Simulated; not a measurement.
Input:

NaInSe$_{2}$:
```
CELL_PARAMETERS angstrom
      2.01894     1.16563     7.05681
     -2.01894     1.16563     7.05681
      0.00000    -2.33127     7.05681
ATOMIC_POSITIONS crystal
  Na 0.50000 0.50000 0.50000
  Se 0.25978 0.25978 0.25978
  Se 0.74022 0.74022 0.74022
  In 0.00000 0.00000 0.00000
```

This is the PBE-relaxed structure. Tensor components refer to the Cartesian frame of this cell.

### Question
All from plane-wave PAW PBE, unless another level is named. Estimate the electron effective mass.

### Answer
0.10, 0.10, 0.14 mₑ (principal values).

### Question
Predict the valence-band maximum.

### Answer
off the standard path, at k = (0.253, 0.385, 0.385).

### Question
And the weight of the valence-edge state by species (Voronoi cells)?

### Answer
Se 90 %, In 7 %, Na 3 %.

Space group R-3m. The workflow started from an entry of the Crystallography Open Database (COD). Its standing as an ambient phase is unchecked. The PBE relaxation kept the symmetry of its start; whether a distortion lowers the energy is not shown. Spin–orbit coupling is left out wherever it is not named.

Potentials: the later of the program's two PAW sets.

Edges and masses are those of Kohn–Sham bands, whose gap is no quasiparticle gap.
